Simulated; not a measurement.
GeSi in the wurtzite structure, relaxed with r2SCAN: 7 runs, each a construction of maximally localised Wannier functions. Space group P6_3mc (No. 186), hexagonal; conventional cell a = 3.906 Å, c = 6.448 Å, 21.30 Å³ an atom. Ge is surrounded by 4 Si at 2.40–2.41 Å; Si is surrounded by 4 Ge at 2.40–2.41 Å. Simulation only: spin-unpolarised, and no claim that this is the phase found in nature.

```
CELL_PARAMETERS angstrom
3.90644 0.00000 0.00000
-1.95322 3.38307 0.00000
0.00000 0.00000 6.44781
ATOMIC_POSITIONS crystal
Ge 0.33333 0.66667 0.00040
Ge 0.66667 0.33333 0.50040
Si 0.33333 0.66667 0.37460
Si 0.66667 0.33333 0.87460
```

Windows count from the top of the filled bands; a dash means that no such window was set (without an outer window there is no disentanglement). Rows marked drawn have settings drawn at random (some not listed).

```csv
functional,SCF mesh,trial orbitals,functions,mesh,window (eV),frozen (eV),settings,Ω total (Å²),Ω invariant (Å²),largest spread (Å²),least projectability,"interpolation miss of the model's filled bands (eV, to the nearest computed level)"
PBE,6×6×4,"Ge s, Ge p",8,6×6×4,–,–,chosen,17.32,16.16,2.33,0.54,0.154
PBE,6×6×4,"Ge s, Ge p",8,6×6×2,–,–,chosen,16.30,14.84,2.10,0.54,0.449
PBE,6×6×4,"Ge s, Ge p",8,12×12×4,–,–,chosen,18.77,17.75,2.37,0.54,0.123
r2SCAN,6×6×4,"Ge s, Ge p",8,6×6×4,–,–,chosen,16.79,15.67,2.24,0.56,0.131
HSE06,6×6×4,"Ge s, Ge p",8,6×6×4,–,–,chosen,16.38,15.32,2.18,0.57,–
PBE,6×6×4,"Ge s, Ge p (plain search)",8,6×6×4,–,–,drawn,20.40,16.16,3.43,0.54,0.150
PBE,6×6×4,"Ge s, Ge p",8,4×4×4,–,–,drawn,15.77,14.57,2.26,0.54,0.367
```

A dash in the last column means that the miss wasn't evaluated.

For Ge s, Ge p with PBE the spread goes 16.30 Å² (6×6×2), 17.32 Å² (6×6×4), 18.77 Å² (12×12×4).

The runs are scalar-relativistic, without spin-orbit coupling.

Timing: 7 timed runs behind this (inputs of 4 atoms) took 1.8 s to 2.3 min of wall time each (median 2.1 s), on 4 threads of Intel Xeon 6975P-C (Granite Rapids). Launch command: `dft run input.yaml --threads 4 --pin off --max-ram 3686MiB --backend cpu --events-out ev --progress --plain --runs-dir out`. The hosts were shared, and the program was a development build.
